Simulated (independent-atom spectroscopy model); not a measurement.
Calculated for a thin film: kinematic factor at the mean atomic weight, Rutherford cross section in the laboratory frame with L'Ecuyer screening, area = atoms × cross section. Energy loss, isotope splitting and nuclear resonances are left out, resolution is ideal, and atoms about as light as the ion give no peak. Conditions: 2 MeV ⁴He ions, scattering angle 170°.

Q: Which composition gives this spectrum?

```csv
energy (keV),relative intensity
1131,3.2
1786,28.5
1841,100.0
```

In this model the signal per atom, relative to the largest, is 0.0322 for the peak at 1131, 0.570 for the peak at 1786, 1.00 for the peak at 1841.

A. CeSi₂Ir₃
B. Ce₂Si₅Ir₃
C. CeSi₂Ir₂
D. CeSi₂Ir

A: C. Assignments: 1131 Si, 1786 Ce, 1841 Ir. Intensity over signal per atom gives Si 3.2/0.0322 ≈ 100, Ce 28.5/0.570 ≈ 50, Ir 100.0/1.00 ≈ 100, in the ratio 2 : 1 : 2.
